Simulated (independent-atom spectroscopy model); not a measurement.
# X-ray reflectivity of ZrO₂ / Si

Calculated: specular X-ray reflectivity by Parratt recursion with Névot-Croce roughness and Henke factors; no beam divergence or background; θ is the grazing angle of incidence, not 2θ. Photon energy 17479.3 eV; layers from the top.

```
layer  density (g/cm³)  thickness (nm)  roughness of its top (nm)
 ZrO₂             5.37            2.26                       0.75
   Si             2.33       substrate                       0.16
```

(θ (°), log₁₀ R): (0.100, -0.02), (0.150, -1.27), (0.200, -1.72), (0.250, -2.04), (0.300, -2.32), (0.350, -2.57), (0.400, -2.82), (0.450, -3.07), (0.500, -3.33), (0.550, -3.60), (0.600, -3.88), (0.650, -4.18), (0.700, -4.49), (0.750, -4.80), (0.800, -5.07), (0.850, -5.25), (0.900, -5.33), (0.950, -5.37), (1.000, -5.40), (1.050, -5.43), (1.100, -5.49), (1.150, -5.55), (1.200, -5.63), (1.250, -5.71), (1.300, -5.79), (1.350, -5.88), (1.400, -5.96), (1.450, -6.04), (1.500, -6.12), (1.550, -6.20), (1.600, -6.27), (1.650, -6.34), (1.700, -6.41), (1.750, -6.48), (1.800, -6.55), (1.850, -6.62), (1.900, -6.68), (1.950, -6.75), (2.000, -6.81), (2.050, -6.88), (2.100, -6.94), (2.150, -7.00), (2.200, -7.07), (2.250, -7.13), (2.300, -7.19), (2.350, -7.26), (2.400, -7.32), (2.450, -7.38), (2.500, -7.44), (2.550, -7.50)

The reflectivity stays below one half from 0.15° on. Away from its ends the grid shows no minima deeper than 0.02 in log₁₀ R, and log₁₀ R is -7.5 at 2.55°.
